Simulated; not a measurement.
## zincblende-structured AcTe

Level of theory: DFT, r²SCAN, scalar-relativistic, no spin polarisation; plane waves to 600 eV with PAW datasets, 8×8×8 k-mesh, Gaussian smearing of 0.05 eV. The datasets are the program's generated set soft_2.

```
CELL_PARAMETERS angstrom
0.00000 3.73633 3.73633
3.73633 0.00000 3.73633
3.73633 3.73633 0.00000
ATOMIC_POSITIONS crystal
Ac 0.00000 0.00000 0.00000
Te 0.25000 0.25000 0.25000
```

The structure was built from a prototype; whether the compound forms in it isn't claimed.

The cell is relaxed to zero pressure at this level.

The cell has space group F-43m (read at 0.01 Å). In it the stress is 0.00, 0.00, 0.00, 0.00, 0.00, 0.00 GPa and the largest force component 0.000 eV/Å. Each change below starts from this cell, without further relaxation. Stress is in GPa, positive in compression, in the order xx, yy, zz, yz, xz, xy; energies are counted from the cell above and are free energies with the smearing's entropy, which match forces and stress in a metal.

Q: What happens when atom 2 (Te) is moved by 0.05 Å along z?

A: The energy changes by 5.3 meV per cell, and the force on it along the shift is -0.214 eV/Å (−F/u = 4.27 eV/Å²). Stress: 0.03, 0.03, 0.01, 0.00, 0.00, -0.63.
```
atom  Fx (eV/Å)     Fy      Fz
 Ac1      0.000  0.000   0.214
 Te2      0.000  0.000  -0.214
```
In a harmonic crystal the energy would rise by −½F·u = ½ × 4.27 × 0.05² eV = 5.3 meV, which matches.

Q: What stress follows from an engineering strain of -2 % in xz, atoms carried along?

A: 0.02, 0.02, 0.02, 0.00, 0.51, 0.00 GPa; the energy changes by 3.3 meV per cell.
```
atom  Fx (eV/Å)      Fy     Fz
 Ac1      0.000  -0.163  0.000
 Te2      0.000   0.163  0.000
```
The change of the stress over the strain gives a clamped-atom stiffness of about 25 GPa for this component.
In a harmonic crystal the energy would rise by V(½Cε² − σ₀ε), with σ₀ the stress of the unstrained cell, = 3.3 meV, which matches.

Q: All atoms and the cell are disturbed at random:
```
CELL_PARAMETERS angstrom
-0.06546 3.76531 3.72438
3.76052 -0.05331 3.71223
3.64583 3.63848 0.06138
ATOMIC_POSITIONS crystal
Ac 0.98952 0.02310 0.98979
Te 0.26048 0.22690 0.26021
```
Give the energy change, the stress and the forces.

A: 150.6 meV per cell; stress 1.38, 1.11, 1.37, 0.24, -2.43, 2.46 GPa.
| atom | Fx (eV/Å) | Fy | Fz |
| --- | --- | --- | --- |
| Ac1 | 0.027 | 0.754 | -0.780 |
| Te2 | -0.027 | -0.755 | 0.780 |

These numbers lack spin–orbit coupling. The cell is a metal with an odd number of electrons, and spin polarisation wasn't tried.

Time and hardware: 4 timed runs behind this (r2SCAN single point; inputs of 2 atoms) took 29 to 73 s of wall time each, on 2 threads (processor not recorded). The program was a development build.
